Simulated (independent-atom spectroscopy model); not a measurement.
**X-ray reflectivity of V / GaAs**

Simulated: specular X-ray reflectivity by Parratt recursion with Névot-Croce roughness and Henke factors; no beam divergence or background; θ is the grazing angle of incidence, not 2θ. Photon energy 8047.8 eV; layers from the top.

```tsv
layer	density (g/cm³)	thickness (nm)	roughness of its top (nm)
V	5.85	7.07	0.73
GaAs	5.32	substrate	0.41
```

(θ (°), log₁₀ R): (0.100, -0.03), (0.150, -0.04), (0.200, -0.06), (0.250, -0.09), (0.300, -0.19), (0.350, -0.74), (0.400, -1.05), (0.450, -1.33), (0.500, -1.61), (0.550, -1.89), (0.600, -2.18), (0.650, -2.47), (0.700, -2.74), (0.750, -2.93), (0.800, -3.05), (0.850, -3.11), (0.900, -3.16), (0.950, -3.23), (1.000, -3.33), (1.050, -3.46), (1.100, -3.62), (1.150, -3.82), (1.200, -4.06), (1.250, -4.33), (1.300, -4.57), (1.350, -4.72), (1.400, -4.75), (1.450, -4.72), (1.500, -4.71), (1.550, -4.73), (1.600, -4.80), (1.650, -4.91), (1.700, -5.06), (1.750, -5.28), (1.800, -5.57), (1.850, -5.95), (1.900, -6.46), (1.950, -6.83), (2.000, -6.58), (2.050, -6.32)

The reflectivity stays below one half from 0.35° on. Away from its ends the grid shows 2 minima deeper than 0.02 in log₁₀ R, and log₁₀ R is -6.3 at 2.05°.
